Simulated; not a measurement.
W:
```
W
1.0
    3.09129     0.00000     0.00000
   -1.54564     2.67713     0.00000
    0.00000     0.00000    30.00000
W
2
Cartesian
  0.00000   1.78475  14.15084
  1.54564   0.89238  15.84916
```
The layer is periodic in x and y and isolated along z.

Relaxed with PBE. Special points in fractions of this cell's reciprocal vectors: Γ (0.000, 0.000, 0.000); M (0.500, 0.000, 0.000); K (0.333, 0.333, 0.000).

**Question.** List the band energies nearest the Fermi level at these points for plane-wave PAW PBE.

**Answer.** In eV from the Fermi level; about four levels below and three above (degenerate sets whole), none deeper than 8.9 eV; points with the same levels are listed once.

| k | below | above |
|---|---|---|
| Γ | -1.94 -1.94 -1.85 -1.85 -1.28 | 0.14 2.67 2.67 |
| M | -2.95 -1.56 -0.49 -0.07 | 1.47 2.87 2.94 |
| K | -2.16 -1.12 -1.12 -0.05 | 2.88 2.88 3.49 |

Space group P-3m1 (buckled honeycomb). The layer was typed in or built on a layer type; whether it exists free-standing was not checked. Symmetry was held in the PBE relaxation; whether a distortion lowers the energy is not shown. The workflow began spin-polarised and lost its moments. Spin–orbit coupling is left out wherever it is not named.

Potentials: the later of the program's two PAW sets.
